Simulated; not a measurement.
Run, LaNi$_{2}$

The input, for the program (plane waves, PAW):

```yaml
crystal:
  lattice:
    - [0.0, 3.723934, 3.723934]
    - [3.723934, 0.0, 3.723934]
    - [3.723934, 3.723934, 0.0]
  atoms:
    - { symbol: La, position: [0.0, 0.0, 0.0] }
    - { symbol: La, position: [0.25, 0.25, 0.25] }
    - { symbol: Ni, position: [0.625, 0.625, 0.625] }
    - { symbol: Ni, position: [0.125, 0.625, 0.625] }
    - { symbol: Ni, position: [0.625, 0.625, 0.125] }
    - { symbol: Ni, position: [0.625, 0.125, 0.625] }
  symmetry: { tolerance: 0.0003 }
kpoints:
  mp_grid: { grid: [8, 8, 8], shift: [0, 0, 0] }
  band_path:
    path:
      - [0.0, 0.0, 0.0]
      - [0.5, 0.0, 0.5]
      - [0.625, 0.25, 0.625]
      - [0.375, 0.375, 0.75]
      - [0.0, 0.0, 0.0]
      - [0.5, 0.5, 0.5]
      - [0.5, 0.25, 0.75]
      - [0.5, 0.0, 0.5]
    npoints: 10
magnetization:
  spin_polarized: false
scf:
  occupations: { method: fermi_dirac }
  lower_state_search: "off"
  max_iter: 200
hamiltonian:
  pseudopotentials: { kind: paw }
  xc: r2scan
basis:
  ecutwfc: 500
  fft_grid_basis: typed
output:
  forces: true
  stress: true
  eigenvalues: true
  bader: true
  populations: true
  elf: true
  write_potential: true
  volumetric_format: npy
  dos:
    e_range: [-12, 8]
    de: 0.05
    projected: { site_lists: { La: [La], Ni: [Ni] } }
  write_density: true
checkpoint:
  read: saved_state
```

Launched with:

```sh
dft run input.yaml --threads 1 --pin off --max-ram 2560MiB --backend cpu --events-out ev --progress --plain --runs-dir out
```

The run starts from an earlier solution of this cell. 

Output (shortened):

```
SCF iter   1: F=-35911.9744 eV  Δρ=3.05e-3  dr2=6.40e-3  dr2_τ=4.19e-3
SCF iter   2: F=-35911.9577 eV  Δρ=5.91e-3  dr2=2.61e-2  dr2_τ=1.84e-4  recentre
SCF iter   3: F=-35911.9804 eV  Δρ=1.04e-3  dr2=2.35e-4  dr2_τ=7.58e-5
SCF iter   4: F=-35911.9803 eV  Δρ=6.85e-4  dr2=3.52e-4  dr2_τ=5.97e-6
SCF iter   5: F=-35911.9806 eV  Δρ=6.75e-5  dr2=2.58e-6  dr2_τ=1.28e-7
SCF iter   6: F=-35911.9806 eV  Δρ=7.26e-5  dr2=4.33e-6  dr2_τ=4.18e-8
SCF iter   7: F=-35911.9806 eV  Δρ=6.37e-6  dr2=2.25e-8  dr2_τ=2.94e-9
Free energy (F): -35911.9806 eV
Harris-Foulkes:  -35911.9806 eV  (|F-HF|=4.35e-8)
Internal energy: -35911.8632 eV  (E = F + TS)
E sigma→0 (E₀):  -35911.9219 eV
Entropy (-TS):   -0.1174 eV (-19.568 meV/atom)
Fermi energy:    15.7041 eV
--- Per-component energies (eV) ---
  E_band       = -1382.4502
  E_kinetic    = 1522.0361
  E_local      = -18266.4802  (includes V_loc(G=0)·N_el)
  E_nonlocal   = 2758.3432
  E_hartree    = 7864.8930
  E_xc         = -578.8185
  E_vxc        = -788.4101  (∫ρ·V_xc dr)
  E_paw        = -17463.3510  (= ΣΔE_a)
  E_vpaw       = -2389.1966  (= ΣTr[D̂ρ^β])
  E_aug_tail   = 0.0009  (compensation charges beyond the density's cutoff)
  E_vtau       = 51.4560  (kinetic-family band-sum trace: ∫τ·v_τ [+ j·A + Jᵃ·Aᵃ] dr)
  E_ewald      = -11747.4236
  E_core_change = -1.0633  (= ΣΔE_core)
  E_smearing   = -0.1174  (= −TS)
--- Forces (eV/Å), atoms counted from 1 ---
  atom   1  La     0.0000     0.0000     0.0000
  atom   2  La     0.0000     0.0000     0.0000
  atom   3  Ni     0.0000     0.0000     0.0000
  atom   4  Ni     0.0000     0.0000     0.0000
  atom   5  Ni     0.0000     0.0000     0.0000
  atom   6  Ni     0.0000     0.0000     0.0000
--- Stress (GPa, compression-positive) ---
       -5.4101       0.0000       0.0000
        0.0000      -5.4101       0.0000
        0.0000       0.0000      -5.4101
  P = ⅓ Tr σ = -5.4101 GPa (-54.101 kbar)
--- Bader charges: 6 sites ---
  site symbol  charge [e]  shift [e]
     0     La      1.1587     0.0000
     1     La      1.1587     0.0000
     2     Ni     -0.5794     0.0000
     3     Ni     -0.5794     0.0000
     4     Ni     -0.5794     0.0000
     5     Ni     -0.5793     0.0000
```

Origin: a known structure type with other elements, at an estimated volume, so it need not be a known compound. Caveats: no spin polarisation, so a magnetic state may lie lower; f levels without a U or exact exchange are poorly placed.

(1) How long did it run, and on what?

## Answers

(1) Cost: 40 s on 1 thread of Intel(R) Xeon(R) 6975P-C (Granite Rapids), on a shared host, peak memory 0.8 GiB (start from a saved density).
